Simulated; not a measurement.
The slice is one period of a {110} plane through atoms; its size isn't given.

All values below come from PBEsol (plane waves to 420 eV, PAW, scalar-relativistic). Inside the PAW spheres the values are not all-electron values, and peaks at nuclei hang on which shells count as valence.

```
|98643322222233468|
|66543221111223456|
|44432211001122344|
|33322110000112233|
|33221100000011223|
|22211100000011122|
|11111000000001111|
|11110000000000111|
|10000000000000000|
|00000111111110000|
|00001111221111000|
|00011222222221100|
|00012233333322100|
|00112334444332110|
|11123345555433211|
|11223456776543221|
|12233467887643322|
|22234468888644322|
|33334467887644333|
|33334456776544333|
|44444445555444444|
|66544444444444456|
|98644333333334468|
|99643332222333469|
```
Scale: ten equal steps from -1.92 (start of '0') to 1.72 (end of '9'), in the order '0123456789'. Values: log₁₀ of the valence density in e/Å³. The map has 17 points along u (one character each, u = 0 at the left) and 24 along v (v = 0 in the bottom row). The scale is logarithmic, as a density can span decades between atoms and voids.

```
|xx.--+==--==+--.x|
|..----::..::----.|
|-----:.    .:----|
|--==-.      .-==-|
|===-:.      .:-==|
|--::.        .::-|
|::..          ..:|
|.                |
|                 |
|       ....      |
|     .:----:.    |
|    .-=****=-.   |
|   .-+*####*+-.  |
|  .-+**++++**+-. |
|  :+**+====+**+: |
|..-**+=:  :=+**-.|
|::+#*+-xxxx-+*#+:|
|-=*%*+:xxxx:+*%*=|
|=+#@#+:xxxx:+#@#+|
|-=*@@*=:  :=*@@*=|
|--=*@%+====+%@*=-|
|..-=#@%*++*%@#=-.|
|xx.-+%@%##%@%+-.x|
|xx.-=*##**##*=-.x|
```
Scale: ten equal steps from 0.01 (start of ' ') to 0.70 (end of '@'), in the order ' .:-=+*#%@'. Values: electron localisation function (ELF). The map has 17 points along u (one character each, u = 0 at the left) and 24 along v (v = 0 in the bottom row). Points within 0.5 Å of a nucleus are blanked (x), as the pseudised field means little there.

Which relaxed crystal do these maps come from?
A) hypothetical VN (zinc blende)
B) GaSb (zinc blende)
C) hypothetical TlBr (zinc blende)
D) InP (zinc blende)

B, GaSb (zinc blende). Atoms on the slice: Sb at (0.50, 0.25); Ga at (0.00, 0.00)

All were relaxed with their symmetry unable to fall. At this level the bands of GaSb touch or barely overlap; measurements give the solid a gap. Spin-orbit coupling is left out. TlBr was placed on the zincblende prototype; in this space group it isn't among the measured cells at hand, so it is a hypothetical phase, unless it forms under other conditions; the measured ambient cells at hand have space group No. 221. VN is run without spin polarisation. VN was placed on the zincblende prototype; in this space group it isn't among the measured cells at hand, so it is a hypothetical phase, unless it forms under other conditions; the measured ambient cells at hand have space group No. 225.
